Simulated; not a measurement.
GeTePb2Se2 in space group P3m1 (No. 156; Pearson symbol hP6), DFT-PBE with PAW potentials, all energies at zero smearing, with the estimated change up to a 700 eV cutoff added, with one set of potentials and settings (totals compare only within such a set). Cell of 6 atoms (1 Ge, 1 Te, 2 Pb, 2 Se): -46028.233 eV.

```tsv
element	reference phase	E (eV/atom)
Ge	Fd-3m, 2 atoms in the cell	-4294.9847
Te	P3_221, 3 atoms in the cell	-6979.9590
Pb	Fm-3m, 1 atoms in the cell	-11906.4191
Se	P3_121, 3 atoms in the cell	-5469.0798
```

Formation energy per atom, worked out: (-46028.233 − 1×(-4294.9847) − 1×(-6979.9590) − 2×(-11906.4191) − 2×(-5469.0798))/6 = -0.382 eV/atom (-37 kJ per mol of atoms), at 0 K, without zero-point energy or fitted corrections.

The first step of the workflow began from a Materials Project structure, measured or hypothetical; the Crystallography Open Database copy checked does not list it. Whether it is the stable phase at ambient conditions was not checked. Symmetry was held in the PBE relaxation; whether a distortion lowers the energy is not shown. A crystal of weakly bound layers computed without a dispersion correction: the cell and the soft elastic constants depend strongly on that. The references are the lowest solids computed at this level, not always the standard phases. Scalar-relativistic: spin–orbit coupling is off unless named, which matters more the heavier the elements.

Potentials: the later of the program's two PAW sets.
